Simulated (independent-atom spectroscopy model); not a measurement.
X-ray fluorescence of BaPPt

Material: BaPPt, density 8.446 g/cm³ (from a DFT-relaxed cell). Simulated primary fluorescence of a thick homogeneous sample (Sherman equation, xraylib cascade cross sections); no secondary enhancement or detector response. Only a fixed set of main lines is modelled (Kα, Kβ; from Sc Lℓ, Lη, Lα, Lβ1-4,6,15, Lγ1-3; from Gd Mα and Mβ, which are rough), and Siegbahn partners within 80 eV are merged at their weighted mean. Lines under 1 keV or 0.3 % are left out.

Conditions: 12 keV photons, incidence 45°, take-off 45° from the surface.

```csv
energy (keV),assignment,relative intensity,depth (μm)
2.050,"Pt Mα1,2",2.6,0.54
2.127,Pt Mβ,0.90,0.56
4.465,"Ba Lα1,2",5.0,1.1
4.827,Ba Lβ1,3.3,1.3
4.897,"Ba Lβ3,4",1.5,1.3
5.157,"Ba Lβ2,15",1.0,1.5
5.531,Ba Lγ1,0.54,1.3
5.804,"Ba Lγ2,3",0.34,1.3
8.266,Pt Lℓ,4.5,2.3
9.362,Pt Lα2,11.2,2.8
9.443,Pt Lα1,100.0,2.8
10.840,Pt Lβ6,1.6,3.4
11.248,"Pt Lβ2,15",25.4,3.5
```

The depth is the 1/e sampling depth of each line in this geometry.

Problem. How do the shares of the listed intensity compare with the atomic fractions?

Solution. Pt: 92.6 % of the intensity, 33.3 % of the atoms; Ba: 7.4 % of the intensity, 33.3 % of the atoms. Excitation, fluorescence yield and absorption in the matrix differ from line to line. No peak is listed for P (not excited, outside the range or under the cut).
